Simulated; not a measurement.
## How much do the gradients of CdSe depend on the method?

Cell: an entry of the Crystallography Open Database (COD), ions relaxed with PBE at fixed cell.

```
CELL_PARAMETERS angstrom
4.30000 0.00000 0.00000
-2.15000 3.72391 0.00000
0.00000 0.00000 7.02000
ATOMIC_POSITIONS crystal
Cd 0.33333 0.66667 0.00486
Cd 0.66667 0.33333 0.50486
Se 0.33333 0.66667 0.38014
Se 0.66667 0.33333 0.88014
```

Sites (sets of like atoms) are named by element and the number of their first atom in this list.

First run. Method: Kohn–Sham DFT, PBE, plane waves and PAW, scalar-relativistic, 420 eV cutoff, Γ-centred 9×9×5 k-points, Fermi–Dirac smearing 0.01 eV.

| site | atom | V_zz (10²¹ V/m²) | η |
| --- | --- | --- | --- |
| Cd | 1 | 0.079 | 0.00 |
| Se | 3 | 0.29 | 0.00 |

Second run. The same atoms and settings, except that the functional is r2SCAN and the cutoff is 500 eV.

(1) What does the second run give?

## Answers

(1) 

```
site  atom  V_zz     η  change of V_zz
  Cd     1  0.11  0.00           +0.03
  Se     3  0.30  0.00           +0.01
```

No V_zz moves by more than 0.03.

Without spin–orbit coupling (the program notes it for Cd) the gradients can shift by some per cent, and by up to a factor of two, as the program warns.
For the first run: With a gap of 0.7 eV on this mesh, small gradients can still move by 0.1 × 10²¹ V/m² or more as the k-mesh gets denser.

Of two timed runs behind this (inputs of 4 atoms), the shorter needed 80 s of wall time and the longer 88 s, on one thread of Arm Neoverse N1. Launch command: `dft run input.yaml --threads 1 --pin off --max-ram 3072MiB --backend cpu --events-out ev --progress --plain --runs-dir out`. The hosts were shared, and the program was a development build.
